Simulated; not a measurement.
V4GaS8:
```yaml
crystal:
  lattice:
    - [0.00000, 4.85138, 4.85138]
    - [4.85138, 0.00000, 4.85138]
    - [4.85138, 4.85138, 0.00000]
  atoms:
    - { symbol: V, position: [0.60605, 0.60605, 0.18184] }
    - { symbol: V, position: [0.60605, 0.18184, 0.60605] }
    - { symbol: V, position: [0.18184, 0.60605, 0.60605] }
    - { symbol: V, position: [0.60605, 0.60605, 0.60605] }
    - { symbol: Ga, position: [0.00000, 0.00000, 0.00000] }
    - { symbol: S, position: [0.86433, 0.86433, 0.40700] }
    - { symbol: S, position: [0.86433, 0.40700, 0.86433] }
    - { symbol: S, position: [0.40700, 0.86433, 0.86433] }
    - { symbol: S, position: [0.86433, 0.86433, 0.86433] }
    - { symbol: S, position: [0.37149, 0.37149, 0.88553] }
    - { symbol: S, position: [0.37149, 0.88553, 0.37149] }
    - { symbol: S, position: [0.88553, 0.37149, 0.37149] }
    - { symbol: S, position: [0.37149, 0.37149, 0.37149] }
```

Relaxed with r²SCAN. The run started spin-polarised and ended ferromagnetic, with 5.0 μB per cell. Special points in fractions of this cell's reciprocal vectors: Γ (0.000, 0.000, 0.000); X (0.500, 0.000, 0.500); U (0.625, 0.250, 0.625); K (0.375, 0.375, 0.750); L (0.500, 0.500, 0.500); W (0.500, 0.250, 0.750).

Q: List the band energies nearest the Fermi level at these points for DFT-r²SCAN with PAW potentials.

A: In eV from the Fermi level; about four levels below and three above (degenerate sets whole), none deeper than 8.9 eV; points with the same levels are listed once.

| k | below | above |
|---|---|---|
| Γ ↑ | -1.38 -1.38 -1.38 -0.97 -0.97 -0.97 | 0.43 0.43 0.43 |
| X ↑ | -1.17 -1.15 -0.72 -0.72 | 0.47 0.47 0.50 |
| U ↑ | -1.22 -1.08 -0.78 -0.75 | 0.43 0.44 0.52 |
| L ↑ | -1.36 -1.36 -0.91 -0.91 -0.83 | 0.43 0.43 0.52 |
| W ↑ | -1.21 -1.08 -0.80 -0.76 | 0.42 0.47 0.51 |
| Γ ↓ | -1.22 -1.22 -1.22 -1.00 -0.23 -0.23 | 0.88 0.88 0.88 |
| X ↓ | -2.32 -2.32 -2.16 -2.16 -0.24 | 0.46 0.49 0.55 |
| U ↓ | -2.45 -2.16 -2.11 -0.04 | 0.40 0.45 0.70 |
| L ↓ | -2.20 -1.79 -1.79 -0.16 | 0.29 0.29 0.91 0.91 |
| W ↓ | -2.65 -2.46 -2.29 -2.24 | 0.07 0.35 0.48 |

Space group F-43m. The first step of the workflow began from a Materials Project structure, measured or hypothetical; the Crystallography Open Database files this formula in space group No. 216, but the cells were not matched. Whether it is the stable phase at ambient conditions was not checked. The cell was relaxed with r²SCAN under the symmetry of its start; its stability against distortions is not shown here. Magnetic state: ferromagnetic, chosen from 2 collinear starts compared on coarse meshes (ties went to the first, and starts can fall back to one state), not a proven ground state. Other orbital occupations within this spin state were not tried. No Hubbard U is applied. The real compound is a Mott insulator with a single unpaired electron per V₄ cluster, so the metallic, high-moment state found here is not the observed one; semilocal functionals without U, or a wrong spin order, can close a gap. Spin–orbit coupling is left out wherever it is not named.

Potentials: the later of the program's two PAW sets.
